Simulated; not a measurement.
Cu:
```
CELL_PARAMETERS angstrom
      2.45174     0.00000     0.00000
     -1.22587     2.12327     0.00000
      0.00000     0.00000    30.00000
ATOMIC_POSITIONS crystal
  Cu 0.33333 0.66667 0.46531
  Cu 0.66667 0.33333 0.53469
```
The layer is periodic in x and y and isolated along z.

Relaxed with r²SCAN+D4. Special points in fractions of this cell's reciprocal vectors: Γ (0.000, 0.000, 0.000); M (0.500, 0.000, 0.000); K (0.333, 0.333, 0.000).

Q: List the band energies nearest the Fermi level at these points for plane-wave PAW r²SCAN+D4.

A: In eV from the Fermi level; about four levels below and three above (degenerate sets whole), none deeper than 8.9 eV; … stands for higher levels left out; points with the same levels are listed once.

```tsv
k	below	above
Γ	-1.99 -1.99 -1.63 -1.63 -0.14	…
M	-1.90 -1.75 -1.33 -1.28	0.60 1.90 …
K	-3.02 -2.17 -1.75 -1.75	…
```

Space group P-3m1 (buckled honeycomb). The layer was typed in or built on a layer type; whether it exists free-standing was not checked. Symmetry was held in the r²SCAN+D4 relaxation; whether a distortion lowers the energy is not shown. No spin polarisation was allowed. The pairwise dispersion correction was not fitted to metals.

Potentials: the later of the program's two PAW sets.
